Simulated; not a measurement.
## Relaxation: SrP2

Launch command:

```bash
dft run input.yaml --threads 2 --pin off --max-ram 2560MiB --backend cpu --events-out ev --progress --plain --runs-dir out
```

input.yaml:

```yaml
crystal:
  lattice:
    - [6.771599, 0.0, 0.0]
    - [0.0, 6.771599, 0.0]
    - [0.0, 0.0, 6.771599]
  atoms:
    - { symbol: Sr, position: [0.25, 0.25, 0.25] }
    - { symbol: Sr, position: [0.75, 0.75, 0.25] }
    - { symbol: Sr, position: [0.25, 0.75, 0.75] }
    - { symbol: Sr, position: [0.75, 0.25, 0.75] }
    - { symbol: P, position: [0.9, 0.9, 0.9] }
    - { symbol: P, position: [0.1, 0.1, 0.9] }
    - { symbol: P, position: [0.9, 0.1, 0.1] }
    - { symbol: P, position: [0.1, 0.9, 0.1] }
    - { symbol: P, position: [0.6, 0.6, 0.6] }
    - { symbol: P, position: [0.4, 0.4, 0.6] }
    - { symbol: P, position: [0.6, 0.4, 0.4] }
    - { symbol: P, position: [0.4, 0.6, 0.4] }
  symmetry: { tolerance: 0.0003 }
kpoints:
  mp_grid: { grid: [5, 5, 5], shift: [0, 0, 0] }
magnetization:
  spin_polarized: false
scf:
  occupations: { method: fermi_dirac, width: 0.0691 }
  lower_state_search: "off"
hamiltonian:
  pseudopotentials: { kind: paw }
  xc: pbe
basis:
  ecutwfc: 420
  fft_grid_basis: typed
relax:
  max_steps: 40
  f_tol: 0.03
output:
  forces: true
  stress: true
  eigenvalues: true
  bader: true
  populations: true
  elf: true
  write_potential: true
  volumetric_format: npy
  dos:
    e_range: [-12, 8]
    de: 0.05
    projected: { site_lists: { P: [P], Sr: [Sr] } }
checkpoint:
  read: saved_state
```

Origin of the cell: a known structure type with other elements, at an estimated volume, so it need not be a known compound.

The saved state is a converged single point of the same cell.

Steps:

```csv
step,ΔF (meV/atom),max force component (eV/Å),SCF iterations,step was
1,0.0,9.236,6,accepted
2,-928.7,3.204,6,accepted
3,-1163.8,1.408,6,accepted
4,-1278.4,0.552,6,accepted
5,-1377.7,0.743,5,accepted
6,-1561.3,0.269,5,accepted
7,-1553.3,0.647,6,rejected
8,-1563.9,0.007,7,accepted
```

Step 1, with forces in eV/Å:

```xyz
12
Lattice="6.772 0.000 0.000 0.000 6.772 0.000 0.000 0.000 6.772" Properties=species:S:1:pos:R:3:forces:R:3 pbc="T T T" step=1
Sr    1.693    1.693    1.693    0.000    0.000    0.000
Sr    5.079    5.079    1.693    0.000    0.000    0.000
Sr    1.693    5.079    5.079    0.000    0.000    0.000
Sr    5.079    1.693    5.079    0.000    0.000    0.000
P     6.094    6.094    6.094   -9.236   -9.236   -9.236
P     0.677    0.677    6.094    9.236    9.236   -9.236
P     6.094    0.677    0.677   -9.236    9.236    9.236
P     0.677    6.094    0.677    9.236   -9.236    9.236
P     4.063    4.063    4.063    9.236    9.236    9.236
P     2.709    2.709    4.063   -9.236   -9.236    9.236
P     4.063    2.709    2.709    9.236   -9.236   -9.236
P     2.709    4.063    2.709   -9.236    9.236   -9.236
```

Step 2, with forces in eV/Å:

```xyz
12
Lattice="6.772 0.000 0.000 0.000 6.772 0.000 0.000 0.000 6.772" Properties=species:S:1:pos:R:3:forces:R:3 pbc="T T T" step=2
Sr    1.693    1.693    1.693    0.000    0.000    0.000
Sr    5.079    5.079    1.693    0.000    0.000    0.000
Sr    1.693    5.079    5.079    0.000    0.000    0.000
Sr    5.079    1.693    5.079    0.000    0.000    0.000
P     6.014    6.014    6.014   -3.204   -3.204   -3.204
P     0.758    0.758    6.014    3.204    3.204   -3.204
P     6.014    0.758    0.758   -3.204    3.204    3.204
P     0.758    6.014    0.758    3.204   -3.204    3.204
P     4.144    4.144    4.144    3.204    3.204    3.204
P     2.628    2.628    4.144   -3.204   -3.204    3.204
P     4.144    2.628    2.628    3.204   -3.204   -3.204
P     2.628    4.144    2.628   -3.204    3.204   -3.204
```

Step 3, with forces in eV/Å:

```xyz
12
Lattice="6.772 0.000 0.000 0.000 6.772 0.000 0.000 0.000 6.772" Properties=species:S:1:pos:R:3:forces:R:3 pbc="T T T" step=3
Sr    1.693    1.693    1.693    0.000    0.000    0.000
Sr    5.079    5.079    1.693    0.000    0.000    0.000
Sr    1.693    5.079    5.079    0.000    0.000    0.000
Sr    5.079    1.693    5.079    0.000    0.000    0.000
P     5.960    5.960    5.960   -1.408   -1.408   -1.408
P     0.811    0.811    5.960    1.408    1.408   -1.408
P     5.960    0.811    0.811   -1.408    1.408    1.408
P     0.811    5.960    0.811    1.408   -1.408    1.408
P     4.197    4.197    4.197    1.408    1.408    1.408
P     2.575    2.575    4.197   -1.408   -1.408    1.408
P     4.197    2.575    2.575    1.408   -1.408   -1.408
P     2.575    4.197    2.575   -1.408    1.408   -1.408
```

Step 4, with forces in eV/Å:

```xyz
12
Lattice="6.772 0.000 0.000 0.000 6.772 0.000 0.000 0.000 6.772" Properties=species:S:1:pos:R:3:forces:R:3 pbc="T T T" step=4
Sr    1.693    1.693    1.693    0.000    0.000    0.000
Sr    5.079    5.079    1.693    0.000    0.000    0.000
Sr    1.693    5.079    5.079    0.000    0.000    0.000
Sr    5.079    1.693    5.079    0.000    0.000    0.000
P     5.896    5.896    5.896   -0.552   -0.552   -0.552
P     0.875    0.875    5.896    0.552    0.552   -0.552
P     5.896    0.875    0.875   -0.552    0.552    0.552
P     0.875    5.896    0.875    0.552   -0.552    0.552
P     4.261    4.261    4.261    0.552    0.552    0.552
P     2.511    2.511    4.261   -0.552   -0.552    0.552
P     4.261    2.511    2.511    0.552   -0.552   -0.552
P     2.511    4.261    2.511   -0.552    0.552   -0.552
```

Step 5, with forces in eV/Å:

```xyz
12
Lattice="6.772 0.000 0.000 0.000 6.772 0.000 0.000 0.000 6.772" Properties=species:S:1:pos:R:3:forces:R:3 pbc="T T T" step=5
Sr    1.693    1.693    1.693    0.000    0.000    0.000
Sr    5.079    5.079    1.693    0.000    0.000    0.000
Sr    1.693    5.079    5.079    0.000    0.000    0.000
Sr    5.079    1.693    5.079    0.000    0.000    0.000
P     5.799    5.799    5.799   -0.743   -0.743   -0.743
P     0.973    0.973    5.799    0.743    0.743   -0.743
P     5.799    0.973    0.973   -0.743    0.743    0.743
P     0.973    5.799    0.973    0.743   -0.743    0.743
P     4.359    4.359    4.359    0.743    0.743    0.743
P     2.413    2.413    4.359   -0.743   -0.743    0.743
P     4.359    2.413    2.413    0.743   -0.743   -0.743
P     2.413    4.359    2.413   -0.743    0.743   -0.743
```

Step 6, with forces in eV/Å:

```xyz
12
Lattice="6.772 0.000 0.000 0.000 6.772 0.000 0.000 0.000 6.772" Properties=species:S:1:pos:R:3:forces:R:3 pbc="T T T" step=6
Sr    1.693    1.693    1.693    0.000    0.000    0.000
Sr    5.079    5.079    1.693    0.000    0.000    0.000
Sr    1.693    5.079    5.079    0.000    0.000    0.000
Sr    5.079    1.693    5.079    0.000    0.000    0.000
P     5.686    5.686    5.686   -0.269   -0.269   -0.269
P     1.085    1.085    5.686    0.269    0.269   -0.269
P     5.686    1.085    1.085   -0.269    0.269    0.269
P     1.085    5.686    1.085    0.269   -0.269    0.269
P     4.471    4.471    4.471    0.269    0.269    0.269
P     2.300    2.300    4.471   -0.269   -0.269    0.269
P     4.471    2.300    2.300    0.269   -0.269   -0.269
P     2.300    4.471    2.300   -0.269    0.269   -0.269
```

Step 8, with forces in eV/Å:

```xyz
12
Lattice="6.772 0.000 0.000 0.000 6.772 0.000 0.000 0.000 6.772" Properties=species:S:1:pos:R:3:forces:R:3 pbc="T T T" step=8
Sr    1.693    1.693    1.693    0.000    0.000    0.000
Sr    5.079    5.079    1.693    0.000    0.000    0.000
Sr    1.693    5.079    5.079    0.000    0.000    0.000
Sr    5.079    1.693    5.079    0.000    0.000    0.000
P     5.677    5.677    5.677    0.007    0.007    0.007
P     1.095    1.095    5.677   -0.007   -0.007    0.007
P     5.677    1.095    1.095    0.007   -0.007   -0.007
P     1.095    5.677    1.095   -0.007    0.007   -0.007
P     4.481    4.481    4.481   -0.007   -0.007   -0.007
P     2.291    2.291    4.481    0.007    0.007   -0.007
P     4.481    2.291    2.291   -0.007    0.007    0.007
P     2.291    4.481    2.291    0.007   -0.007    0.007
```

```yaml
Free_energy_lowered_by: 1563.9 meV/atom
Final_pressure: 7.07 GPa
Relaxation_steps_listed: 8
Gap_on_the_mesh: none (metal)
```

Caveats: the SCF threshold is looser than advised for a stress; the given cell is far from equilibrium, with atoms too close or a volume far off; the relaxation held the start's symmetry, so the end may be a saddle point.

Time: 200 s of wall time on 2 CPU thread(s) of a shared host, from a saved density.
